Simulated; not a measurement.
LuAl: reading a single point

```xyz
2
Lattice="0.0000 2.5524 2.5524 2.5524 0.0000 2.5524 2.5524 2.5524 0.0000" Properties=species:S:1:pos:R:3 pbc="T T T"
Al    2.5524    2.5524    2.5524
Lu    0.0000    0.0000    0.0000
```

Level: r2SCAN, no spin polarisation; 500 eV; 11×11×11 Γ-centred mesh; methfessel-paxton occupations (width 0.2378 eV); the program, fixed geometry.

Q: Give the Bader charges.

A: Bader charges in e: Lu +0.70, Al -0.70. In the mean Lu gives up most and Al takes most.

Q: What does the stress say?

A: The pressure is 45.0 GPa (compression positive), so with the atoms held at these fractions the cell would first expand.

Q: What is the formation energy?

A: 1.02 eV an atom against the elements' usual phases (free molecules for gases, crystals otherwise, with no correction for O₂ or N₂), so at this geometry it isn't bound against them. Relaxing would lower it.

Q: Metal or insulator?

A: It is a metal, with about 1.6 states/eV a cell as the mean within 0.25 eV of the Fermi level, mostly Lu d (66 %) and Al p (30 %).

Origin: a known structure type with other elements, at an estimated volume, so it need not be a known compound. Caveats: atoms or cell far from equilibrium; wide smearing.

Run time: the run behind this (2 atoms in its input) took 15 s of wall time on one thread (processor not recorded). The program was a development build.
